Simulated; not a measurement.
ZrAg:
```
ZrAg
1.0
    0.00000     2.81790     2.81790
    2.81790     0.00000     2.81790
    2.81790     2.81790     0.00000
Ag Zr
1 1
Cartesian
  0.00000   0.00000   0.00000
  2.81790   2.81790   2.81790
```

Relaxed with r²SCAN. Special points in fractions of this cell's reciprocal vectors: Γ (0.000, 0.000, 0.000); X (0.500, 0.000, 0.500); U (0.625, 0.250, 0.625); K (0.375, 0.375, 0.750); L (0.500, 0.500, 0.500); W (0.500, 0.250, 0.750).

Question: List the band energies nearest the Fermi level at these points for DFT-r²SCAN with spin–orbit coupling with PAW potentials.

Answer: In eV from the Fermi level; about four levels below and three above (degenerate sets whole), none deeper than 8.9 eV; points with the same levels are listed once.

```csv
k,below,above
Γ,-5.87 -5.87 -5.87 -5.87 -5.71 -5.71,1.50 1.50 1.50 1.50
X,-3.68 -3.68 -0.80 -0.80,0.60 0.60 2.69 2.69
U,-0.71 -0.71 -0.51 -0.51,0.97 0.97 2.41 2.41
L,-0.43 -0.43 -0.40 -0.40,2.15 2.15 2.20 2.20
W,-0.41 -0.41 -0.40 -0.40 -0.11 -0.11,2.72 2.72 3.57 3.57
```

Space group Fm-3m (rock salt). The start of the workflow was typed in or built on a structure type; neither database checked (COD, Materials Project) lists it. COD files the formula under space group No. 129. Whether it is the stable phase at ambient conditions was not checked. The r²SCAN relaxation kept the symmetry of its start. At this level the phase is mechanically unstable. The run is not spin-polarised. Its formation energy is positive at this level.

Potentials: the earlier of the program's two PAW sets. The files were generated under PBE; for other functionals the program regenerates the frozen cores, and for LDA and PBEsol the local potential too.
